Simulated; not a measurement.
**Property card for ZrS**

ZrS:
```xyz
4
Lattice="3.6011 0.0000 0.0000 0.0000 3.6011 0.0000 0.0000 0.0000 5.5564" Properties=species:S:1:pos:R:3 pbc="T T T"
Zr     0.0000     1.8006     4.5226
Zr     1.8006     0.0000     1.0339
S      0.0000     1.8006     1.6450
S      1.8006     0.0000     3.9114
```

Space group P4/nmm (No. 129); conventional cell a = 3.601 Å, b = 3.601 Å, c = 5.556 Å, α = 90.00°, β = 90.00°, γ = 90.00°.

Method: the unnamed program at the r²SCAN level (PAW). Structure relaxed to zero pressure with the same functional. Other levels are named where they apply.

**Cell and energy**

| Item | Value |
|---|---|
| Volume per atom | 18.01 Å³ |
| Density | 5.68 g/cm³ |
| Formation energy from the elements (no fitted shifts) | -1.67 eV/atom |

**Electronic structure**

| Item | Result |
|---|---|
| Electronic character | metallic (no gap) |
| Density of states at the Fermi level | 0.71 states/eV per atom (mean over ±0.08 eV) |

The workflow started from a Materials Project entry (that database holds measured and hypothetical structures alike); the Crystallography Open Database files this formula in space group No. 129, but the cells were not matched. Its standing as an ambient phase is unchecked. Symmetry was held in the r²SCAN relaxation; its stability against distortions is not shown here. The run is not spin-polarised. The references are the lowest solids computed at this level, not always the standard phases. Spin–orbit coupling is left out wherever it is not named.

Potentials: the earlier of the program's two PAW sets.
